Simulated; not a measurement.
Method: DFT PBE, scalar-relativistic, plane waves, PAW. All cells share a 420 eV cutoff and Γ-centred k meshes spaced about 0.3 Å⁻¹ or finer (0.25 for metals, 2π included). No spin polarisation.

The zero of energy is the elements' standard structures at the same level; no fitted shifts are applied. The references include grey tin.

Temperature and zero-point effects are left out. For metals, differences of a few meV/atom aren't resolved. The zero gap may come from the functional, which often closes small gaps.

The competitors are the elements and 4 reference phases of this chemical system (from databases or known types: Sn2Ge, Sn3Ge, SnGe, SnGe2), relaxed at the same level; other known phases may be missing.

Q: Propose a crystal containing Sn and Ge that lies within 0.1 eV/atom of the hull of database phases or under it, and is metallic.

A: Sn₆Ge, space group R-3 (No. 148), at 0.019 eV/atom against the elements, with no gap on its mesh. Sn on its first site is surrounded by 1 Ge at 2.73 Å and 3 Sn at 2.88 Å; around Sn on its second site lie 4 Sn at 2.86–2.88 Å; Ge has 1 Ge at 2.54 Å and 3 Sn at 2.73 Å.

```yaml
crystal:
  lattice:
    - [6.10563, 3.52509, 3.76502]
    - [-6.10563, 3.52509, 3.76502]
    - [0.00000, -7.05018, 3.76502]
  atoms:
    - { symbol: Sn, position: [0.84721, 0.98430, 0.57404] }
    - { symbol: Sn, position: [0.15279, 0.01570, 0.42596] }
    - { symbol: Sn, position: [0.73473, 0.30947, 0.59822] }
    - { symbol: Sn, position: [0.26527, 0.69053, 0.40178] }
    - { symbol: Sn, position: [0.42596, 0.15279, 0.01570] }
    - { symbol: Sn, position: [0.57404, 0.84721, 0.98430] }
    - { symbol: Sn, position: [0.40178, 0.26527, 0.69053] }
    - { symbol: Sn, position: [0.59822, 0.73473, 0.30947] }
    - { symbol: Sn, position: [0.98430, 0.57404, 0.84721] }
    - { symbol: Sn, position: [0.01570, 0.42596, 0.15279] }
    - { symbol: Sn, position: [0.30947, 0.59822, 0.73473] }
    - { symbol: Sn, position: [0.69053, 0.40178, 0.26527] }
    - { symbol: Ge, position: [0.88766, 0.88766, 0.88766] }
    - { symbol: Ge, position: [0.11234, 0.11234, 0.11234] }
```

The lowest competing mixture:

```json
{"phase": "Sn", "space group": "-", "source": "element", "share of atoms": "0.8571", "ΔE_f (eV/atom)": "0.000"}
{"phase": "Ge", "space group": "-", "source": "element", "share of atoms": "0.1429", "ΔE_f (eV/atom)": "-0.0032"}
```

The lowest database cell of Ge (-0.0032) lies slightly below the reference, hence the non-zero entry.

The candidate lies 19 meV/atom above it. The candidate matches no cell in the subsets of the Crystallography Open Database and the Materials Project at hand. That margin is within the range where metastable phases are often made. Phonons aren't part of this comparison. The answer needn't be unique; the calculation gave this one.
